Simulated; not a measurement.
SnS:
Space group Pnma (No. 62); a = 10.987 Å, b = 3.952 Å, c = 4.187 Å, α = β = γ = 90.00°

```tsv
atom	site	symmetry	x	y	z
Sn	4c	.m.	0.1180	0.2500	0.1098
S	4c	.m.	0.3539	0.2500	0.0263
```

Relaxed at zero pressure with the unnamed program at the LDA level (PAW).

Q: The volume is lowered by 6 % and shape and atoms relax at that volume. What pressure results, and how do the axes share the change?

A: 3.3 GPa; a -1.9 %, b -0.9 %, c -3.4 %; the energy rises by 13 meV/atom.

Q: The gap sampled on the k-mesh is 0.54 eV before. And after?

A: 0.14 eV.

Q: Give the new structure.

A: 
Space group Pnma (No. 62); a = 10.7806 Å, b = 3.9182 Å, c = 4.0465 Å, α = β = γ = 90.00°

```tsv
atom	site	symmetry	x	y	z
Sn	4c	.m.	0.1168	0.2500	0.0889
S	4c	.m.	0.3559	0.2500	0.0244
```

The phase is kept; no other phase was compared at this pressure.

Symmetry was held in the LDA relaxation; of distortions, only those at the zone centre were tested, and only for the zero-pressure cell. A crystal of weakly bound layers computed without a dispersion correction: the cell and the soft elastic constants depend strongly on that. Scalar-relativistic: spin–orbit coupling is off unless named, which matters more the heavier the elements.

Potentials: the earlier of the program's two PAW sets. The files were generated under PBE; for other functionals the program regenerates the frozen cores, and for LDA and PBEsol the local potential too.
